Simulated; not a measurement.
Values for one crystal, relaxed and computed with PBEsol (plane waves, PAW); other levels are named.

```yaml
volume_per_atom: 11.79 Å³
electronic_character: metallic (no gap)
zone_centre_stability: no imaginary mode at Γ
Gap with spin–orbit coupling: none (metallic)
highest_zone_centre_frequency: 711 cm⁻¹
Formation energy from the elements (no fitted shifts): -619 meV/atom
Density of states at the Fermi level: 0.09 states/eV per atom (mean over ±0.08 eV)
```

### Question
Which of these materials gives this?
(A) ZnGa3N3O, P3m1 (Pearson symbol hP8)
(B) Ta2SiN, P6_3/mmc (Si on 2d, Ta on 4f, N on 2a)
(C) BC5, P3m1 (Pearson symbol hP6)
(D) InGa3Sb3As, Pmm2 (Pearson symbol oP8)

### Answer
A, ZnGa3N3O, P3m1 (Pearson symbol hP8)

The start of the workflow was typed in or built on a structure type; neither database checked (COD, Materials Project) lists it. Whether it is the stable phase at ambient conditions was not checked. The PBEsol relaxation kept the symmetry of its start. As this level gives no gap, phonon frequencies hold no LO–TO term and depend on the k-mesh and smearing (Fermi–Dirac, 0.1 eV here). The references are the lowest solids computed at this level, not always the standard phases (solids in place of the gases). Spin–orbit coupling is left out wherever it is not named.

Potentials: the earlier of the program's two PAW sets. The files were generated under PBE; for other functionals the program regenerates the frozen cores, and for LDA and PBEsol the local potential too.
